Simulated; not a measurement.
An unnamed-code run. Input:

Unnamed-code input:
```yaml
crystal:
  lattice:
    - [5.153304273, 0.0, 0.0]
    - [0.0, 5.2273238677, 0.0]
    - [-0.8716953986, 0.0, 5.2573050579]
  atoms:
    - { symbol: Zr, position: [0.7238127938, 0.9579313049, 0.7903486146] }
    - { symbol: Zr, position: [0.2761872062, 0.0420686951, 0.2096513854] }
    - { symbol: Zr, position: [0.2761872062, 0.4579313049, 0.7096513854] }
    - { symbol: Zr, position: [0.7238127938, 0.5420686951, 0.2903486146] }
    - { symbol: O, position: [0.0692393561, 0.1663181268, 0.8439666295] }
    - { symbol: O, position: [0.9307606439, 0.8336818732, 0.1560333705] }
    - { symbol: O, position: [0.9307606439, 0.6663181268, 0.6560333705] }
    - { symbol: O, position: [0.0692393561, 0.3336818732, 0.3439666295] }
    - { symbol: O, position: [0.5504710498, 0.2573578649, 0.0217939582] }
    - { symbol: O, position: [0.4495289502, 0.7426421351, 0.9782060418] }
    - { symbol: O, position: [0.4495289502, 0.7573578649, 0.4782060418] }
    - { symbol: O, position: [0.5504710498, 0.2426421351, 0.5217939582] }
kpoints:
  mp_grid: { grid: [6, 6, 5] }
  band_path:
    path:
      - [[0.0, 0.0, 0.0], [0.0, 0.5, 0.0], [0.0, 0.5, 0.5], [0.0, 0.0, 0.5], [0.0, 0.0, 0.0], [-0.5, 0.0, 0.5], [-0.5, 0.5, 0.5], [0.0, 0.5, 0.0], [-0.5, 0.5, 0.0], [-0.5, 0.0, 0.0], [0.0, 0.0, 0.0]]  # Γ-Z-D-B-Γ-A-E-Z-C_2-Y_2-Γ
      - [VBM, CBM]
    npoints: 11
hamiltonian:
  xc: r2scan
  pseudopotentials: { kind: paw }
scf:
  n_extra_bands: 24
  convergence: { dr2_threshold: 0.0000000001 }
  occupations: { method: fixed }
checkpoint: { write: static.run }
output:
  forces: true
  stress: true
  eigenvalues: true
  cutoff_correction: 700 eV
  dos:
    e_range: [-15.0, 12.0]
    de: 0.05
    nscf_kmesh: { grid: [8, 8, 8] }
    projected: { site_lists: { cell: [O, Zr] } }
```

Output (shortened):

```
Pseudopotentials: kind: paw
Pseudopotential: Zr, paw, valence charge 12
Pseudopotential: O, paw, valence charge 6
Functional definition: r2SCAN
Crystal: 12 atoms, lattice volume = 141.621 Å³
Basis set: ecut = 500 eV, 3631 PW (Γ), exchange–correlation on 160×160×160 points (64 copies of the dense FFT grid, shifted against one another)
Bands: 72, of which v1, the nominal top of the filled ones, is band 48 counted from 1 (47 counted from 0)
Symmetry: 4 space group operations
Space group: P21/c (ITA 14), of the structure as read, at distance tolerance 5.2e-5 Å
k-points: 64 of 180
PAW frozen core: Zr, regenerated for the run's functional
PAW frozen core: O, regenerated for the run's functional
Initial wavefunctions: pseudopotential atomic-orbital guess
Eigensolver: davidson
Functional: x = r2scan, c = r2scan; τ floored in thin density (d = 2e-4 eV/Å³)
SCF iter   1: F=—  HF=-21352.687699 eV  |F-HF|=—  |Δ(HF+E_count)|=         —  Δρ=1.41e-2  dr2=3.38e-1  dr2_τ=7.29e-1  ethr=1.77e-3  ⟨swp⟩=4.9  Hψ=15423  notcnv=0  defer=1381
all-band conjugate gradients solve this SCF's bands
preconditioner: auto → Resta (q_TF=auto, 2.557 Å⁻¹)
SCF iter   2: F=—  HF=-21352.911581 eV  |F-HF|=—  |Δ(HF+E_count)|=   2.24e-1  Δρ=6.65e-3  dr2=2.41e-2  dr2_τ=1.42e-2  ethr=3.53e-4  ⟨swp⟩=2.0  Hψ=7436  notcnv=0  defer=1379
SCF iter   3: F=—  HF=-21352.911190 eV  |F-HF|=—  |Δ(HF+E_count)|=   3.91e-4  Δρ=2.85e-3  dr2=5.84e-3  dr2_τ=7.81e-4  ethr=2.51e-5  ⟨swp⟩=2.1  Hψ=6645  notcnv=0  defer=1408
SCF iter   4: F=—  HF=-21352.911390 eV  |F-HF|=—  |Δ(HF+E_count)|=   2.00e-4  Δρ=5.50e-4  dr2=2.72e-4  dr2_τ=5.68e-5  ethr=6.09e-6  ⟨swp⟩=2.0  Hψ=6368  notcnv=0  defer=1408
SCF iter   5: F=—  HF=-21352.911411 eV  |F-HF|=—  |Δ(HF+E_count)|=   2.05e-5  Δρ=2.22e-4  dr2=5.41e-5  dr2_τ=1.05e-5  ethr=2.83e-7  ⟨swp⟩=2.0  Hψ=5527  notcnv=0  defer=1162
SCF iter   6: F=—  HF=-21352.911413 eV  |F-HF|=—  |Δ(HF+E_count)|=   1.95e-6  Δρ=5.08e-5  dr2=3.59e-6  dr2_τ=2.74e-7  ethr=5.63e-8  ⟨swp⟩=2.0  Hψ=4995  notcnv=0  defer=1145
SCF iter   7: F=—  HF=-21352.911414 eV  |F-HF|=—  |Δ(HF+E_count)|=   1.68e-6  Δρ=1.98e-5  dr2=6.02e-7  dr2_τ=4.03e-8  ethr=3.74e-9  ⟨swp⟩=2.2  Hψ=6063  notcnv=0  defer=1145
SCF iter   8: F=—  HF=-21352.911414 eV  |F-HF|=—  |Δ(HF+E_count)|=   8.44e-8  Δρ=4.04e-6  dr2=2.40e-8  dr2_τ=6.44e-10  ethr=6.27e-10  ⟨swp⟩=2.0  Hψ=4906  notcnv=0  defer=1145
SCF iter  10: F=-21352.911414 eV  HF=-21352.911414 eV  |F-HF|=3.64e-12  |Δ(HF+E_count)|=  4.37e-11  Δρ=6.07e-8  dr2=4.33e-12  dr2_τ=9.40e-13  ethr=1.00e-12  ⟨swp⟩=11.2  Hψ=23758  notcnv=0
SCF 1 converged in 10 iterations: F = -21352.911414 eV  dr2 = 4.33e-12
NSCF: frozen V_eff on 80 k-points
NSCF: frozen V_eff on 80 k-points
NSCF: frozen V_eff on 80 k-points
NSCF: frozen V_eff on 80 k-points
NSCF: frozen V_eff on 27 k-points
NSCF: frozen V_eff on 14 k-points
NSCF: frozen V_eff on 27 k-points
NSCF: frozen V_eff on 19 k-points
NSCF: frozen V_eff on 7 k-points
NSCF: frozen V_eff on 123 k-points
NSCF: frozen V_eff on 170 k-points
SCF converged after 10 iterations
Free energy (F): -21352.911414 eV
Harris-Foulkes:  -21352.911414 eV  (|F-HF|=3.64e-12)
Internal energy: -21352.911414 eV  (E = F + TS)
E sigma→0 (E₀):  -21352.911414 eV
Estimated correction to a cutoff of 700 eV: -0.049696 eV
Fermi energy:    10.077475 eV
--- Per-component energies (eV) ---
  E_band       = -451.772817
  E_kinetic    = 2754.902210
  E_local      = -5098.439861  (includes V_loc(G=0)·N_el)
  E_nonlocal   = 678.150324
  E_hartree    = 1712.513117
  E_xc         = -1221.086782
  E_vxc        = -1704.189628  (∫ρ·V_xc dr)
  E_paw        = -13158.283199  (= ΣΔE_a)
  E_vpaw       = -611.209715  (= ΣTr[D̂ρ^β])
  E_aug_tail   = 0.008232  (compensation charges beyond the density's cutoff)
  E_vtau       = 103.979364  (kinetic-family band-sum trace: ∫τ·v_τ [+ j·A + Jᵃ·Aᵃ] dr)
  E_ewald      = -7019.760961
  E_core_change = -0.914494  (= ΣΔE_core)
  E_smearing   =  0.000000  (= −TS)
  E_closure    = 0.000000  (closes the sum)
  Σ components = -21352.911414   (vs F -21352.911414, Δ=0.00e0)
  [band-id]    e_kinetic+e_local+e_nonlocal+2·e_hartree+e_vxc+e_vpaw+e_augmentation_tail+e_vtau = -451.772840   (vs E_band -451.772817, Δ=-2.32e-5)
--- Forces (eV/Å), atoms counted from 1 ---
  atom   1  Zr     0.00158831    -0.00205400    -0.00117882
  atom   2  Zr    -0.00158831     0.00205400     0.00117882
  atom   3  Zr    -0.00158831    -0.00205400     0.00117882
  atom   4  Zr     0.00158831     0.00205400    -0.00117882
  atom   5  O     -0.00033857     0.00153776    -0.00017241
  atom   6  O      0.00033857    -0.00153776     0.00017241
  atom   7  O      0.00033857     0.00153776     0.00017241
  atom   8  O     -0.00033857    -0.00153776    -0.00017241
  atom   9  O     -0.00165678     0.00164156     0.00506414
  atom  10  O      0.00165678    -0.00164156    -0.00506414
  atom  11  O      0.00165678     0.00164156    -0.00506414
  atom  12  O     -0.00165678    -0.00164156     0.00506414
  max |Σ_I F_I| component: 8.67e-19 eV/Å
--- Stress (GPa, compression-positive) ---
        0.002295       0.000000       0.023574
        0.000000      -0.025425       0.000000
        0.023576       0.000000      -0.003624
  P = ⅓ Tr σ = -0.0089 GPa (-0.089 kbar)
  The stress holds the Pulay correction. Without it, at fixed plane waves, as pw.x and ABINIT print it: P = -0.1319 GPa
  The stress includes an estimate of the error left by incomplete SCF convergence (largest component 0.0000 GPa).
--- Band table (eV; the first three rows and the last of 64) ---
  k-point 0: bands = ["-38.9446", "-38.8810", "-38.8737", "-38.8725", "-16.9079", "-16.8456", "-16.8352", "-16.4868", "-16.3838", "-16.3146", "-16.2558", "-16.2242", "-16.1820", "-16.1616", "-16.1120", "-16.0339", "-8.4860", "-7.5422", "-7.3619", "-7.2632", "-6.7281", "-6.6224", "-6.3990", "-6.2820", "5.0710", "5.0755", "5.5090", "5.6436", "5.6837", "6.0325", "6.8035", "6.9437", "7.2472", "7.4274", "7.5344", "7.5884", "8.1923", "8.2499", "8.2863", "8.3057", "8.4671", "8.9095", "8.9574", "9.2666", "9.4547", "9.5651", "9.8822", "10.0775", "14.5990", "14.9757", "15.2440", "15.5325", "15.5782", "16.0021", "16.1584", "16.4117", "16.4715", "17.0120", "17.1697", "17.1886", "17.5013", "17.6136", "17.9068", "18.5770", "18.6571", "19.0219", "19.7476", "19.9745", "20.3443", "22.7933", "23.1715", "23.4017"]
  k-point 1: bands = ["-38.9384", "-38.8861", "-38.8738", "-38.8736", "-16.8703", "-16.8063", "-16.7741", "-16.5257", "-16.4478", "-16.2840", "-16.2540", "-16.2494", "-16.1877", "-16.1561", "-16.1208", "-16.0980", "-8.3262", "-7.4975", "-7.3528", "-7.2314", "-6.7709", "-6.6906", "-6.4867", "-6.3260", "5.1639", "5.2598", "5.5926", "5.7505", "5.9170", "6.1679", "6.6869", "6.9261", "7.0753", "7.3456", "7.5266", "7.7151", "7.8564", "8.1122", "8.1916", "8.4425", "8.5302", "8.7143", "8.8827", "9.2358", "9.3990", "9.5238", "9.7635", "9.9303", "14.6437", "14.9846", "15.0450", "15.4626", "15.8370", "16.0028", "16.3309", "16.3791", "16.6208", "16.7789", "17.2079", "17.5826", "17.5983", "17.8295", "17.9217", "18.5592", "18.6293", "19.0980", "19.5464", "20.0188", "20.2556", "21.9004", "23.4282", "23.6126"]
  k-point 2: bands = ["-38.9220", "-38.9019", "-38.8741", "-38.8740", "-16.7634", "-16.7114", "-16.6494", "-16.5907", "-16.5701", "-16.3807", "-16.2361", "-16.2299", "-16.2132", "-16.1905", "-16.1480", "-16.1399", "-7.9183", "-7.4535", "-7.3928", "-7.3237", "-6.7857", "-6.6658", "-6.6641", "-6.4739", "5.4128", "5.6379", "5.7726", "5.9611", "6.4179", "6.4497", "6.6002", "6.6483", "6.7223", "7.3467", "7.3900", "7.4944", "7.5831", "7.9378", "7.9875", "8.4483", "8.4785", "8.6870", "8.7807", "9.1857", "9.3884", "9.4182", "9.5598", "9.6880", "14.7451", "14.8874", "15.0692", "15.2155", "16.0294", "16.0486", "16.4954", "16.5398", "16.6597", "16.7108", "17.3254", "17.5215", "18.0845", "18.1574", "18.3159", "18.5297", "18.5693", "19.0686", "19.5105", "20.0408", "20.1455", "20.6313", "23.6238", "23.9783"]
  k-point 63: bands = ["-38.9020", "-38.9020", "-38.8838", "-38.8838", "-16.8569", "-16.8569", "-16.7920", "-16.7920", "-16.2820", "-16.2820", "-16.1984", "-16.1984", "-16.1642", "-16.1642", "-16.0976", "-16.0976", "-7.7954", "-7.7954", "-7.5448", "-7.5448", "-6.5578", "-6.5578", "-6.4303", "-6.4303", "5.7976", "5.7976", "6.0927", "6.0927", "6.2114", "6.2114", "6.6189", "6.6189", "7.3756", "7.3756", "7.4622", "7.4622", "7.7135", "7.7135", "8.1371", "8.1371", "8.5839", "8.5839", "8.8606", "8.8606", "9.0601", "9.0601", "9.3866", "9.3866", "14.7064", "14.7064", "15.2285", "15.2285", "15.6145", "15.6145", "15.9936", "15.9936", "16.6433", "16.6433", "17.0015", "17.0015", "17.9371", "17.9371", "18.9382", "18.9382", "19.4901", "19.4901", "19.9379", "19.9379", "21.5589", "21.5589", "21.9983", "21.9983"]
  band table: 72 of 72 bands, residual norms ≤ 1.0e-3 eV
```

Cost: about 7 core-minutes (a rough figure) on shared cores.

Space group P2_1/c. The cell was relaxed with r²SCAN under the symmetry of its start. The run is not spin-polarised. Spin–orbit coupling is left out wherever it is not named.

Potentials: the later of the program's two PAW sets.

The unnamed code is a plane-wave DFT program.
